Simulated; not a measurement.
Input file for the unnamed code:

Unnamed-code input:
```yaml
crystal:
  lattice:
    - [2.2415175383, 1.2941407541, 9.2704930746]
    - [-2.2415175383, 1.2941407541, 9.2704930746]
    - [0.0, -2.5882815082, 9.2704930746]
  atoms:
    - { symbol: Se, position: [0.0058264897, 0.0058264897, 0.0058264897] }
    - { symbol: Bi, position: [0.3921052089, 0.3921052089, 0.3921052089] }
    - { symbol: Bi, position: [0.6026711228, 0.6026711228, 0.6026711228] }
    - { symbol: Se, position: [0.7781878634, 0.7781878634, 0.7781878634] }
    - { symbol: Se, position: [0.224301845, 0.224301845, 0.224301845] }
    - { symbol: H, position: [0.83123947, 0.83123947, 0.83123947] }
kpoints:
  mp_grid: { grid: [11, 11, 11] }
hamiltonian:
  xc: r2scan
  dispersion: d4
  pseudopotentials: { paw: { folder: ./paw }, kind: paw }
scf:
  occupations: { method: gaussian, width: 0.05 }
relax:
  f_tol: 0.002
  max_steps: 60
  cell: { stress_tol: 0.008 }
output: { eigenvalues: true }
```

Output (shortened):

```
Relaxation: its limit of steps is 60 (relax.max_steps)
basis.fft_grid_basis auto: the FFT boxes are laid along the combinations [[1, 0, -1], [0, 1, -1], [0, 0, 1]] of the cell's own vectors, 4.483, 4.483 and 9.625 …
Pseudopotentials: kind: paw
Pseudopotential: Se, paw, valence charge 16
Pseudopotential: Bi, paw, valence charge 15
Pseudopotential: H, paw, valence charge 1
Functional definition: r2SCAN
Crystal: 6 atoms, lattice volume = 161.353 Å³
Basis set: ecut = 500 eV, 4071 PW (Γ), FFT grids on a1−a3, a2−a3, a3, exchange–correlation on 144×144×288 points (64 copies of the dense FFT grid, shifted against one another)
Bands: 48, of which v1, the nominal top of the filled ones, is band 40 counted from 1 (39 counted from 0)
Symmetry: 6 space group operations
Space group: R3m (ITA 160), of the structure as read, at distance tolerance 5.4e-5 Å
k-points: 146 of 1331 (time reversal used)
PAW frozen core: Se, regenerated for the run's functional
PAW frozen core: Bi, regenerated for the run's functional
Initial density: superposition of atomic densities (chi_scale 0.1, normalization cell, long waves kept (reshape's long-wave potential 0.27 eV rms))
Initial wavefunctions: pseudopotential atomic-orbital guess
Eigensolver: davidson
Functional: x = r2scan, c = r2scan; τ floored in thin density (d = 2e-4 eV/Å³)
all-band conjugate gradients solve this SCF's bands
SCF 1 converged in 10 iterations: F = -41278.607733 eV  dr2 = 1.54e-8
relax step   1: F+E_penalty+E_count = -41278.60773280 eV  Δ(F+E_penalty+E_count) = +0.000e0 eV  max|allowed force component| = 6.676e-2 eV/Å  Δτ_max = 0.0000 Å  P = -0.008 GPa  Ω = 161.353 Å³  (10 SCF iters, dr2 threshold 1.00e-7 eV, accepted)
density extrapolation: transplant  |δρ|_rms = 2.554e-2 e/Å³  SAD shift = 6.752e-2 e/Å³
Crystal: 6 atoms, lattice volume = 161.195 Å³
Basis set: ecut = 500 eV, 4059 PW (Γ), FFT grids on a1−a3, a2−a3, a3, exchange–correlation on 144×144×288 points (64 copies of the dense FFT grid, shifted against one another)
Initial density: handed on by an earlier stage of this run
Initial wavefunctions: those handed on with the density
SCF 2 converged in 6 iterations: F = -41278.608629 eV  dr2 = 1.03e-7
relax step   2: F+E_penalty+E_count = -41278.60862880 eV  Δ(F+E_penalty+E_count) = -8.960e-4 eV  max|allowed force component| = 5.137e-2 eV/Å  Δτ_max = 0.0223 Å  P = -0.030 GPa  Ω = 161.195 Å³  energy of the carried Pulay correction = +9.610e-6 eV  (6 SCF …
density extrapolation: transplant  |δρ|_rms = 2.555e-2 e/Å³  SAD shift = 3.722e-2 e/Å³
Crystal: 6 atoms, lattice volume = 161.008 Å³
SCF 3 converged in 6 iterations: F = -41278.609416 eV  dr2 = 7.93e-9
relax step   3: F+E_penalty+E_count = -41278.60941617 eV  Δ(F+E_penalty+E_count) = -7.874e-4 eV  max|allowed force component| = 1.032e-2 eV/Å  Δτ_max = 0.0085 Å  P = -0.030 GPa  Ω = 161.008 Å³  energy of the carried Pulay correction = +2.099e-5 eV  (6 SCF …
density extrapolation: transplant  |δρ|_rms = 2.556e-2 e/Å³  SAD shift = 3.945e-2 e/Å³
Crystal: 6 atoms, lattice volume = 160.560 Å³
SCF 4 converged in 6 iterations: F = -41278.609704 eV  dr2 = 1.25e-8
relax step   4: F+E_penalty+E_count = -41278.60970439 eV  Δ(F+E_penalty+E_count) = -2.882e-4 eV  max|allowed force component| = 9.109e-3 eV/Å  Δτ_max = 0.0101 Å  P = -0.009 GPa  Ω = 160.560 Å³  energy of the carried Pulay correction = +4.826e-5 eV  (6 SCF …
density extrapolation: transplant  |δρ|_rms = 2.560e-2 e/Å³  SAD shift = 1.278e-2 e/Å³
Crystal: 6 atoms, lattice volume = 160.366 Å³
SCF 5 converged in 6 iterations: F = -41278.609761 eV  dr2 = 2.52e-9
relax step   5: F+E_penalty+E_count = -41278.60976080 eV  Δ(F+E_penalty+E_count) = -5.641e-5 eV  max|allowed force component| = 5.791e-3 eV/Å  Δτ_max = 0.0037 Å  P = +0.002 GPa  Ω = 160.366 Å³  energy of the carried Pulay correction = +6.010e-5 eV  (6 SCF …
density extrapolation: transplant  |δρ|_rms = 2.561e-2 e/Å³  SAD shift = 5.016e-3 e/Å³
Crystal: 6 atoms, lattice volume = 160.336 Å³
SCF 6 converged in 6 iterations: F = -41278.609767 eV  dr2 = 1.32e-10
relax step   6: F+E_penalty+E_count = -41278.60976718 eV  Δ(F+E_penalty+E_count) = -6.381e-6 eV  max|allowed force component| = 1.334e-3 eV/Å  Δτ_max = 0.0011 Å  P = +0.002 GPa  Ω = 160.336 Å³  energy of the carried Pulay correction = +6.190e-5 eV  (6 SCF …
Crystal: 6 atoms, lattice volume = 160.336 Å³
Initial wavefunctions: pseudopotential atomic-orbital guess (no wavefunctions were taken with the density)
SCF 7 converged in 6 iterations: F = -41278.609713 eV  dr2 = 4.19e-13
relax step   7: F+E_penalty+E_count = -41278.60971329 eV  Δ(F+E_penalty+E_count) = +5.389e-5 eV  max|allowed force component| = 1.332e-3 eV/Å  Δτ_max = 0.0000 Å  P = +0.002 GPa  Ω = 160.336 Å³  stress off target by 2.53e-3 GPa  SCF on the basis re-selected at …
SCF converged after 6 iterations
Stability not checked: this state was not tested for a lower state beside it, because too few of the mixer's solves of this state at the end of the SCF gave a …
Free energy (F): -41278.609713 eV
Harris-Foulkes:  -41278.609713 eV  (|F-HF|=1.46e-11)
Internal energy: -41278.606364 eV  (E = F + TS)
E sigma→0 (E₀):  -41278.608039 eV
Entropy (-TS):   -0.003349 eV (-0.558 meV/atom)
Fermi energy:    8.241877 eV
--- Per-component energies (eV) ---
  E_band       = -1527.143275
  E_kinetic    = 846.911321
  E_local      = -11615.849477  (includes V_loc(G=0)·N_el)
  E_nonlocal   = -243.888428
  E_hartree    = 5621.062446
  E_xc         = -533.927569
  E_vxc        = -588.227040  (∫ρ·V_xc dr)
  E_paw        = -27798.465134  (= ΣΔE_a)
  E_vpaw       = -1202.215188  (= ΣTr[D̂ρ^β])
  E_aug_tail   = 0.000186  (compensation charges beyond the density's cutoff)
  E_vtau       = 34.000446  (kinetic-family band-sum trace: ∫τ·v_τ [+ j·A + Jᵃ·Aᵃ] dr)
  E_ewald      = -7550.199294
  E_disp       = -0.706858  (pairwise vdW)
  E_core_change = -3.543557  (= ΣΔE_core)
  E_smearing   = -0.003349  (= −TS)
  E_closure    = 0.000000  (closes the sum)
  Σ components = -41278.609713   (vs F -41278.609713, Δ=0.00e0)
--- Forces (eV/Å), atoms counted from 1 ---
  atom   1  Se     0.00000000     0.00000000     0.00133175
  atom   2  Bi     0.00000000     0.00000000    -0.00088507
  atom   3  Bi     0.00000000     0.00000000    -0.00040425
  atom   4  Se     0.00000000     0.00000000    -0.00101611
  atom   5  Se     0.00000000     0.00000000     0.00004880
  atom   6  H      0.00000000     0.00000000     0.00092239
  max |Σ_I F_I| component: 2.50e-6 eV/Å
--- Stress (GPa, compression-positive) ---
        0.002532       0.000000       0.000000
        0.000000       0.002532       0.000000
        0.000000       0.000000       0.001013
  P = ⅓ Tr σ = 0.0020 GPa (0.020 kbar)
  The stress holds the Pulay correction. Without it, at fixed plane waves, as pw.x and ABINIT print it: P = -0.0078 GPa
  The stress includes an estimate of the error left by incomplete SCF convergence (largest component 0.0000 GPa).
--- Band table (eV; the first three rows and the last of 146) ---
  k-point 0: bands = ["-41.4895", "-41.4330", "-41.4330", "-41.3313", "-41.3313", "-40.9847", "-40.9847", "-40.9562", "-40.9562", "-40.9443", "-40.8038", "-40.8038", "-40.7318", "-40.7318", "-40.7063", "-16.6053", "-16.6053", "-16.5405", "-16.5405", …
  k-point 1: bands = ["-41.4895", "-41.4330", "-41.4330", "-41.3313", "-41.3313", "-40.9847", "-40.9847", "-40.9562", "-40.9562", "-40.9443", "-40.8038", "-40.8038", "-40.7318", "-40.7318", "-40.7063", "-16.6058", "-16.6043", "-16.5413", "-16.5406", …
  k-point 2: bands = ["-41.4895", "-41.4330", "-41.4330", "-41.3313", "-41.3313", "-40.9847", "-40.9847", "-40.9562", "-40.9562", "-40.9443", "-40.8038", "-40.8038", "-40.7318", "-40.7318", "-40.7063", "-16.6072", "-16.6017", "-16.5435", "-16.5411", …
  k-point 145: bands = ["-41.4895", "-41.4330", "-41.4330", "-41.3313", "-41.3313", "-40.9847", "-40.9847", "-40.9562", "-40.9562", "-40.9443", "-40.8038", "-40.8038", "-40.7318", "-40.7318", "-40.7063", "-16.6058", "-16.6043", "-16.5413", "-16.5406", …
  band table: 48 of 48 bands, residual norms ≤ 1.0e-3 eV
--- Relaxed structure (6 steps of the walk, 6 accepted, 1 SCFs on fresh bases) ---
  F+E_penalty+E_count = -41278.60971329 eV   max|allowed force component| = 1.332e-3 eV/Å   (the final SCF, on the basis selected at the relaxed cell)
to start a new deck from the relaxed geometry:
  cell:  # Å, volume = 160.3364 Å³
    - [2.2482362521605226, 1.2980198053867529, 9.157094271324551]
    - [-2.2482362521605226, 1.2980198053867529, 9.157094271324551]
    - [0.0, -2.5960396107735058, 9.157094271324551]
  atoms:
    - { symbol: Se, position: [0.005538141406000248, 0.005538141406000248, 0.005538141406000248] }
    - { symbol: Bi, position: [0.3924351886087279, 0.3924351886087279, 0.3924351886087279] }
    - { symbol: Bi, position: [0.6029579378252523, 0.6029579378252523, 0.6029579378252523] }
    - { symbol: Se, position: [0.7779932016763281, 0.7779932016763281, 0.7779932016763281] }
    - { symbol: Se, position: [0.22372744837694403, 0.22372744837694403, 0.22372744837694403] }
    - { symbol: H, position: [0.831680081906748, 0.831680081906748, 0.831680081906748] }
```

Cost: very roughly 18 core-minutes on shared cores.

The start of the workflow was typed in or built on a structure type; neither database checked (COD, Materials Project) lists it. Its standing as an ambient phase is unchecked. Symmetry was held in the r²SCAN+D4 relaxation; whether a distortion lowers the energy is not shown. Scalar-relativistic: spin–orbit coupling is off unless named, which matters more the heavier the elements.

Potentials: the earlier of the program's two PAW sets. The files were generated under PBE; for other functionals the program regenerates the frozen cores, and for LDA and PBEsol the local potential too.

The unnamed code is a plane-wave DFT program.
